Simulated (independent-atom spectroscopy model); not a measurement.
# Tb₃CuGeS₇: ion backscattering

Material: Tb₃CuGeS₇, density 5.599 g/cm³ (from a DFT-relaxed cell). Calculated for a thin film: kinematic factor at the mean atomic weight, Rutherford cross section in the laboratory frame with L'Ecuyer screening, area = atoms × cross section. Energy loss, isotope splitting and nuclear resonances are left out, resolution is ideal, and atoms about as light as the ion give no peak.

Conditions: 0.2 MeV ¹H ions, scattering angle 120°.

| energy (keV) | assignment | relative intensity | kinematic factor | cross section (b/sr) |
| --- | --- | --- | --- | --- |
| 182.0 | S | 14.9 | 0.9100 | 14.6 |
| 190.7 | Cu | 6.9 | 0.9536 | 47.4 |
| 191.8 | Ge | 8.4 | 0.9592 | 57.5 |
| 196.2 | Tb | 100.0 | 0.9812 | 228 |

Q: How do the shares of the listed intensity compare with the atomic fractions?

A: Tb: 76.8 % of the intensity, 25.0 % of the atoms; S: 11.5 % of the intensity, 58.3 % of the atoms; Ge: 6.5 % of the intensity, 8.3 % of the atoms; Cu: 5.3 % of the intensity, 8.3 % of the atoms. The Rutherford cross section grows roughly as Z².
